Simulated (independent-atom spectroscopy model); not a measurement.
**Photoelectron survey of MgCrF₆**

Material: MgCrF₆, density 3.214 g/cm³ (from a cell in the Crystallography Open Database). Simulated survey. Each area is atoms × Dirac-Hartree-Slater cross section × dipole angular factor (unpolarised light) × TPP-2M mean free path, with flat transmission and tabulated elemental binding energies, so there are no chemical shifts. The TPP-2M gap parameter is set to 0, which shortens the paths if the solid is an insulator. Listed are full shells bound by more than 14 eV, with kinetic energy above 150 eV and area above 1 % of the strongest (a doublet is listed only if both partners pass the cuts on binding and kinetic energy, and then whole if its stronger partner passes 1 %); Auger lines and the 2s levels of N, O and F are left out, and shallow levels are bands in real solids.

Conditions: photon energy 1486.7 eV, 54.7° between source and analyser.

| binding energy (eV) | assignment | relative intensity |
| --- | --- | --- |
| 42.2 | Cr 3p | 6.9 |
| 49.3 | Mg 2p | 2.0 |
| 74.1 | Cr 3s | 3.5 |
| 88.6 | Mg 2s | 3.3 |
| 574.1 | Cr 2p3/2 | 31.6 |
| 583.8 | Cr 2p1/2 | 16.2 |
| 685.4 | F 1s | 100.0 |
| 696.0 | Cr 2s | 14.9 |
| 1303.0 | Mg 1s | 16.8 |
